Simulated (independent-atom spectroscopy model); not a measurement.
# X-ray reflectivity of MgF₂ / GaAs

Model calculation of the specular X-ray reflectivity by Parratt recursion with Névot-Croce roughness and Henke factors; no beam divergence or background; θ is the grazing angle of incidence, not 2θ. Photon energy 17479.3 eV; layers from the top.

| layer | density (g/cm³) | thickness (nm) | roughness of its top (nm) |
| --- | --- | --- | --- |
| MgF₂ | 3.09 | 2.82 | 0.14 |
| GaAs | 5.32 | substrate | 0.61 |

(θ (°), log₁₀ R): (0.100, -0.03), (0.150, -0.48), (0.200, -1.65), (0.250, -2.37), (0.300, -3.02), (0.350, -3.62), (0.400, -3.94), (0.450, -3.95), (0.500, -3.91), (0.550, -3.92), (0.600, -3.97), (0.650, -4.05), (0.700, -4.17), (0.750, -4.30), (0.800, -4.46), (0.850, -4.62), (0.900, -4.79), (0.950, -4.95), (1.000, -5.09), (1.050, -5.20), (1.100, -5.29), (1.150, -5.36), (1.200, -5.42), (1.250, -5.48), (1.300, -5.54), (1.350, -5.61), (1.400, -5.68), (1.450, -5.75), (1.500, -5.83), (1.550, -5.90), (1.600, -5.97), (1.650, -6.04), (1.700, -6.11), (1.750, -6.18), (1.800, -6.24), (1.850, -6.30), (1.900, -6.36), (1.950, -6.42), (2.000, -6.48), (2.050, -6.54), (2.100, -6.60), (2.150, -6.66), (2.200, -6.72), (2.250, -6.77), (2.300, -6.83), (2.350, -6.89), (2.400, -6.94), (2.450, -7.00), (2.500, -7.05), (2.550, -7.11), (2.600, -7.16), (2.650, -7.22), (2.700, -7.27), (2.750, -7.33), (2.800, -7.38), (2.850, -7.43), (2.900, -7.49), (2.950, -7.54), (3.000, -7.59), (3.050, -7.65)

The reflectivity stays below one half from 0.15° on. Away from its ends the grid shows 1 minimum deeper than 0.02 in log₁₀ R, and log₁₀ R is -7.6 at 3.05°.
